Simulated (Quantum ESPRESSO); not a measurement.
## Quadrupole interaction in NaCNO (changed cell)

```
NaCNO
1.0
    1.81793     1.04958     5.16617
   -1.81793     1.04958     5.16617
    0.00000    -2.09917     5.16617
Na C N O
1 1 1 1
Direct
  0.49385   0.49385   0.49385
  0.99945   0.99945   0.99945
  0.07629   0.07629   0.07629
  0.92041   0.92041   0.92041
```
The cell was made here from a computed Materials Project entry: strained by +2 % along the unique axis and by -1 % across it, atoms relaxed (PBE without dispersion, pw.x of a modified build of Quantum ESPRESSO, symmetry kept). The parent is NaCNO in R3m; whether this form has been observed was not checked. Stability against distortions was not tested.

Convention: |Vzz| is the largest principal value, η_Q = (Vxx − Vyy)/Vzz, |C_Q| = |eQVzz/h|. Cores are frozen. Against all-electron runs on small test molecules, this scheme's |Vzz| missed by +9 % on C, under 1 % on N, −2 to +6 % on O. Na had no test against all-electron runs. The structure is static (0 K, no zero-point motion).

Quadrupole moments taken as inputs (sizes, barn, from the tables of PySCF and pymatgen): ²³Na 0.104, ¹⁴N 0.0204, ¹⁷O 0.0256.

What do the calculations give at each independent site (field gradients by PBE PAW (JTH datasets; density from pw.x of Quantum ESPRESSO, gradients reconstructed from it by a script), 30 Ha, k-mesh 7×7×7 through Γ)?


```tsv
site	site symmetry	Vzz (a.u.)	η_Q	∣C_Q∣ (MHz)
Na (atom 1)	3m	0.024	0.00	0.58 (²³Na)
C (atom 2)	3m	-0.451	0.00	–
N (atom 3)	3m	-0.143	0.00	0.68 (¹⁴N)
O (atom 4)	3m	1.162	0.00	6.99 (¹⁷O)
```
